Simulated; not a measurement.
Input:

Input:
```yaml
crystal:
  lattice:
    - [0.0, 2.866319729, 2.866319729]
    - [2.866319729, 0.0, 2.866319729]
    - [2.866319729, 2.866319729, 0.0]
  atoms:
    - { symbol: Zn, position: [0.0, 0.0, 0.0] }
    - { symbol: Se, position: [0.25, 0.25, 0.25] }
kpoints:
  mp_grid: { grid: [8, 8, 8] }
  band_path:
    path:
      - [[0.0, 0.0, 0.0], [0.5, 0.0, 0.5], [0.625, 0.25, 0.625]]  # Γ-X-U
      - [[0.375, 0.375, 0.75], [0.0, 0.0, 0.0], [0.5, 0.5, 0.5], [0.5, 0.25, 0.75], [0.5, 0.0, 0.5]]  # K-Γ-L-W-X
      - [VBM, CBM]
    npoints: 18
basis: { xc_grid: 2 }
hamiltonian:
  xc: pbe
  pseudopotentials: { paw: { folder: ./paw }, kind: paw }
scf:
  n_extra_bands: 8
  convergence: { dr2_threshold: 0.0000000001 }
  occupations: { method: fixed }
checkpoint: { write: static.run }
output:
  forces: true
  stress: true
  eigenvalues: true
  cutoff_correction: 700 eV
  dos:
    e_range: [-15.0, 12.0]
    de: 0.05
    nscf_kmesh: { grid: [13, 13, 13] }
    projected: { site_lists: { cell: [Se, Zn] } }
```

Output (shortened):

```
Pseudopotential: Zn, paw, valence charge 12
Pseudopotential: Se, paw, valence charge 16
Functional definition: PBE
Crystal: 2 atoms, lattice volume = 47.098 Å³
Basis set: ecut = 420 eV, 941 PW (Γ), exchange–correlation on 60×60×60 points (8 copies of the dense FFT grid, shifted against one another)
Bands: 22, of which v1, the nominal top of the filled ones, is band 14 counted from 1 (13 counted from 0)
Symmetry: 24 space group operations
Space group: F-43m (ITA 216), of the structure as read, at distance tolerance 3.6e-5 Å
k-points: 29 of 512 (time reversal used)
SCF iter   1: F=—  HF=-8789.891925 eV  |F-HF|=—  |Δ(HF+E_count)|=         —  Δρ=6.11e-2  dr2=1.08e0  ethr=3.10e-3  ⟨swp⟩=4.4  Hψ=2876  notcnv=0  defer=161
preconditioner: auto → none
SCF iter   2: F=—  HF=-8789.641385 eV  |F-HF|=—  |Δ(HF+E_count)|=   2.51e-1  Δρ=2.52e-2  dr2=2.04e-1  ethr=3.10e-3  ⟨swp⟩=2.9  Hψ=1276  notcnv=0  defer=149
SCF iter   3: F=—  HF=-8789.553075 eV  |F-HF|=—  |Δ(HF+E_count)|=   8.83e-2  Δρ=1.21e-2  dr2=3.64e-2  ethr=7.28e-4  ⟨swp⟩=2.0  Hψ=1167  notcnv=0  defer=167
SCF iter   4: F=—  HF=-8789.547535 eV  |F-HF|=—  |Δ(HF+E_count)|=   5.54e-3  Δρ=2.76e-3  dr2=2.10e-3  ethr=1.30e-4  ⟨swp⟩=2.0  Hψ=1157  notcnv=0  defer=168
SCF iter   5: F=—  HF=-8789.547805 eV  |F-HF|=—  |Δ(HF+E_count)|=   2.70e-4  Δρ=1.02e-3  dr2=3.18e-4  ethr=7.49e-6  ⟨swp⟩=2.1  Hψ=869  notcnv=0  defer=169
SCF iter   6: F=—  HF=-8789.547894 eV  |F-HF|=—  |Δ(HF+E_count)|=   8.83e-5  Δρ=7.14e-5  dr2=1.93e-6  ethr=1.14e-6  ⟨swp⟩=2.0  Hψ=1005  notcnv=0  defer=169
SCF iter   7: F=—  HF=-8789.547894 eV  |F-HF|=—  |Δ(HF+E_count)|=   5.24e-7  Δρ=3.16e-5  dr2=4.28e-7  ethr=6.89e-9  ⟨swp⟩=2.0  Hψ=949  notcnv=0  defer=95
SCF iter   8: F=—  HF=-8789.547894 eV  |F-HF|=—  |Δ(HF+E_count)|=   9.35e-8  Δρ=1.11e-5  dr2=3.13e-8  ethr=1.53e-9  ⟨swp⟩=2.7  Hψ=901  notcnv=0  defer=96
SCF iter  10: F=-8789.547894 eV  HF=-8789.547894 eV  |F-HF|=3.64e-12  |Δ(HF+E_count)|=  6.18e-11  Δρ=5.82e-8  dr2=1.17e-12  ethr=1.00e-12  ⟨swp⟩=10.7  Hψ=3422  notcnv=0
SCF 1 converged in 10 iterations: F = -8789.547894 eV  dr2 = 1.17e-12
NSCF: frozen V_eff on 16 k-points
NSCF: frozen V_eff on 16 k-points
NSCF: frozen V_eff on 7 k-points
NSCF: frozen V_eff on 2 k-points
NSCF: frozen V_eff on 2 k-points
NSCF: frozen V_eff on 2 k-points
NSCF: frozen V_eff on 2 k-points
NSCF: frozen V_eff on 2 k-points
NSCF: frozen V_eff on 2 k-points
NSCF: frozen V_eff on 129 k-points
NSCF: frozen V_eff on 84 k-points
SCF converged after 10 iterations
Free energy (F): -8789.547894 eV
Harris-Foulkes:  -8789.547894 eV  (|F-HF|=3.64e-12)
Internal energy: -8789.547894 eV  (E = F + TS)
E sigma→0 (E₀):  -8789.547894 eV
Estimated correction to a cutoff of 700 eV: -0.004868 eV
Fermi energy:    6.089151 eV
--- Per-component energies (eV) ---
  E_band       = -398.247870
  E_kinetic    = 257.375618
  E_local      = -4891.277592  (includes V_loc(G=0)·N_el)
  E_nonlocal   = 466.265246
  E_hartree    = 2259.581812
  E_xc         = -163.114563
  E_vxc        = -140.831199  (∫ρ·V_xc dr)
  E_paw        = -4028.305307  (= ΣΔE_a)
  E_vpaw       = -608.942979  (= ΣTr[D̂ρ^β])
  E_aug_tail   = -0.000622  (compensation charges beyond the density's cutoff)
  E_ewald      = -2690.072485
  E_smearing   =  0.000000  (= −TS)
  E_closure    = 0.000000  (closes the sum)
  Σ components = -8789.547894   (vs F -8789.547894, Δ=0.00e0)
  [band-id]    e_kinetic+e_local+e_nonlocal+2·e_hartree+e_vxc+e_vpaw+e_augmentation_tail = -398.247904   (vs E_band -398.247870, Δ=-3.41e-5)
--- Forces (eV/Å), atoms counted from 1 ---
  atom   1  Zn     0.00000000     0.00000000     0.00000000
  atom   2  Se     0.00000000     0.00000000     0.00000000
  max |Σ_I F_I| component: 2.07e-16 eV/Å
--- Stress (GPa, compression-positive) ---
        0.006694       0.000000       0.000000
        0.000000       0.006694       0.000000
        0.000000       0.000000       0.006694
  P = ⅓ Tr σ = 0.0067 GPa (0.067 kbar)
--- Band table (eV; the first three rows and the last of 29) ---
  k-point 0: bands = ["-40.7010", "-40.7010", "-40.7010", "-40.6973", "-40.6973", "-6.9650", "-0.3348", "-0.3348", "-0.3348", "0.0050", "0.0050", "6.0892", "6.0892", "6.0892", "7.2388", "11.9064", "11.9064", "11.9064", "15.8687", "17.5044", "17.5044", "19.0611"]
  k-point 1: bands = ["-40.7010", "-40.7010", "-40.7010", "-40.6973", "-40.6973", "-6.8703", "-0.3260", "-0.3202", "-0.3202", "0.0039", "0.0039", "4.7934", "5.9466", "5.9466", "8.2334", "11.8215", "12.1486", "12.1486", "16.7311", "16.7391", "16.7391", "18.4515"]
  k-point 2: bands = ["-40.7010", "-40.7009", "-40.7009", "-40.6972", "-40.6972", "-6.6255", "-0.2880", "-0.2880", "-0.2679", "0.0053", "0.0053", "3.1303", "5.6403", "5.6403", "8.7432", "12.5166", "12.5166", "12.5544", "16.4996", "16.4996", "16.7328", "19.8532"]
  k-point 28: bands = ["-40.7010", "-40.7009", "-40.7007", "-40.6973", "-40.6972", "-5.9750", "-0.2202", "-0.1454", "-0.0224", "-0.0208", "0.2789", "1.5681", "3.4664", "3.5834", "11.4750", "11.5727", "12.9803", "13.8049", "17.5384", "19.7120", "19.9800", "20.5600"]
```

Cost: roughly 13 core-seconds on shared cores.

The PBE relaxation kept the symmetry of its start. Scalar-relativistic: spin–orbit coupling is off unless named, which matters more the heavier the elements.

Potentials: the earlier of the program's two PAW sets.

The program is a plane-wave DFT code.
